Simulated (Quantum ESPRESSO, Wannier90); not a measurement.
**Wannier functions of MoS$_{2}$ monolayer**

```xyz
3
Lattice="3.1854 0.0000 0.0000 -1.5927 2.7587 0.0000 0.0000 0.0000 17.1032" Properties=species:S:1:pos:R:3 pbc="T T F"
Mo     0.0000     0.0000     0.0000
S     -1.5927     0.9196    -1.5516
S     -1.5927     0.9196     1.5516
```

Cell from Materials Project (mp-1018809), symmetrised, no further relaxation. Computed values, not measurements, from PBEsol: Quantum ESPRESSO (norm-conserving PseudoDojo potentials, cutoff 64 Ry, no spin polarisation, no spin-orbit coupling) on a Γ-centred 12×12×1 mesh, then Wannier90. Density: 12×12×1 mesh, cold smearing 0.01 Ry. The layer is cut from the bulk entry, unrelaxed, and repeats every 17.1 Å along c.

A tight-binding model is made by disentanglement and projection with no localisation steps (num_iter = 0), so the 11 orbitals stay atom-like: hydrogen-like Mo: d; S: p, axes along x, y, z; frozen window up to 3.08 eV relative to the valence-band maximum. It follows pw.x to 0.6 meV rms for states up to 2.6 eV relative to the valence-band maximum. Matrix elements depend on this choice of orbitals and windows.

The 30 largest hoppings ⟨m,0|H|n,R⟩ between different sites (one of each Hermitian pair; signs follow the real orbitals' lobes; the list may end inside a set of equal values):

| m | n | R | distance of the centres (Å) | t (eV) |
|---|---|---|---|---|
| S2 py | Mo1 dyz | 0 1 0 | 2.35 | -1.587 |
| S3 py | Mo1 dyz | 0 1 0 | 2.35 | 1.587 |
| S3 pz | S2 pz | 0 0 0 | 3.31 | 1.058 |
| S2 px | Mo1 dxz | 0 0 0 | 2.37 | -1.045 |
| S3 px | Mo1 dxz | 0 0 0 | 2.37 | 1.045 |
| Mo1 dxz | S2 px | 1 0 0 | 2.37 | -1.045 |
| Mo1 dxz | S3 px | 1 0 0 | 2.37 | 1.045 |
| S2 pz | Mo1 dyz | 0 1 0 | 2.45 | -1.019 |
| S3 pz | Mo1 dyz | 0 1 0 | 2.45 | -1.019 |
| S2 px | Mo1 dxy | 0 1 0 | 2.31 | 1.003 |
| S3 px | Mo1 dxy | 0 1 0 | 2.31 | 1.003 |
| Mo1 dxz | S2 py | 1 0 0 | 2.37 | -0.937 |
| Mo1 dxz | S3 py | 1 0 0 | 2.37 | 0.937 |
| S2 px | Mo1 dyz | 0 0 0 | 2.39 | 0.937 |
| S2 py | Mo1 dxz | 0 0 0 | 2.37 | 0.937 |
| S3 px | Mo1 dyz | 0 0 0 | 2.39 | -0.937 |
| S3 py | Mo1 dxz | 0 0 0 | 2.37 | -0.937 |
| Mo1 dyz | S2 px | 1 0 0 | 2.39 | -0.937 |
| Mo1 dyz | S3 px | 1 0 0 | 2.39 | 0.937 |
| S2 px | S2 px | 1 0 0 | 3.19 | 0.908 |
| S3 px | S3 px | 1 0 0 | 3.19 | 0.908 |
| S2 py | Mo1 dx2-y2 | 0 0 0 | 2.35 | 0.883 |
| S3 py | Mo1 dx2-y2 | 0 0 0 | 2.35 | 0.883 |
| Mo1 dx2-y2 | S2 py | 1 0 0 | 2.35 | 0.883 |
| Mo1 dx2-y2 | S3 py | 1 0 0 | 2.35 | 0.883 |
| S2 pz | Mo1 dxz | 0 0 0 | 2.46 | -0.883 |
| S3 pz | Mo1 dxz | 0 0 0 | 2.46 | -0.883 |
| Mo1 dxz | S2 pz | 1 0 0 | 2.46 | 0.883 |
| Mo1 dxz | S3 pz | 1 0 0 | 2.46 | 0.883 |
| S2 pz | Mo1 dx2-y2 | 0 1 0 | 2.54 | 0.731 |
